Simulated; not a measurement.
**Question.** Monolayer Ag (flat triangular-type, P6/mmm in the vacuum cell, 1 atoms) is relaxed with PBE (plane waves, PAW). What in-plane lattice constant results?

**Answer.** a = 2.789 Å.

Electronic character: metallic. Gap with spin–orbit coupling: none.

The layer was typed in or built on a layer type; whether it exists free-standing was not checked. It is flat by the symmetry kept. The cell was relaxed with PBE under the symmetry of its start; whether a distortion lowers the energy is not shown. The run is not spin-polarised. Scalar-relativistic: spin–orbit coupling is off unless named, which matters more the heavier the elements.

Potentials: the later of the program's two PAW sets.
